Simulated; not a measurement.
BeS (zinc blende, F-43m) at seven volumes, DFT-r²SCAN with PAW potentials, scaled uniformly. One row is withheld.

| V (Å³/atom) | P (GPa) | gap on the k-mesh (eV) |
|---|---|---|
| 13.125 | 10.96 | 3.36 |
| 13.558 | 6.77 | 3.44 |
| 13.990 | 3.14 | 3.52 |
| 14.423 | 0.00 | 3.59 |
| 14.856 | -2.73 | 3.65 |
| 15.288 | -5.09 | 3.71 |
| 15.721 | ? | ? |

Fit the shown pressures and predict the withheld one.

Third-order Birch–Murnaghan: P = (3/2)B₀(x^(7/2) − x^(5/2))[1 + (3/4)(B′ − 4)(x − 1)] with x = (V₀/V)^(2/3). Least squares on the six rows gives V₀ = 14.423 Å³/atom, B₀ = 97.47 GPa, B′ = 3.74. At V = 15.721, x = 0.9442 and P = -7.15 GPa. The run itself gave -7.14 GPa.

Do the same for the gap.

A parabola in y = ln(V/V₀) gives E_g = 3.59 + (2.2)y + (-2)y² eV; at y = 0.0862 that is 3.76 eV. The run gave 3.76 eV.

The cell was relaxed with r²SCAN under the symmetry of its start.

Potentials: the earlier of the program's two PAW sets. The files were generated under PBE; for other functionals the program regenerates the frozen cores, and for LDA and PBEsol the local potential too.
